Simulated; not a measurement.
LiI (rock salt), relaxed and computed with several functionals (plane waves, PAW). Much of their spread follows the volume that each gives.

```
functional  V (Å³/atom)  K_Hill (GPa)
----------  -----------  ------------
LDA               24.44          25.8
PBE               27.26             ?
PBEsol            25.70          22.6
r²SCAN            27.25          20.9
```

**Question.** Fit a straight line to ln K against ln V and predict the withheld value.

**Answer.** Least squares on the 3 shown rows: ln K = -1.92 × ln V + (9.375), with a scatter of 2 %. For PBE this gives 20.7. The run itself gave 19.8, outside the scatter: the line misses something about this case.

All cells were relaxed under the symmetry of their starts (and spin orders); stability against distortions was not tested throughout. Spin–orbit coupling is left out wherever it is not named.

Potentials: the later of the program's two PAW sets.

The program is a plane-wave DFT code.
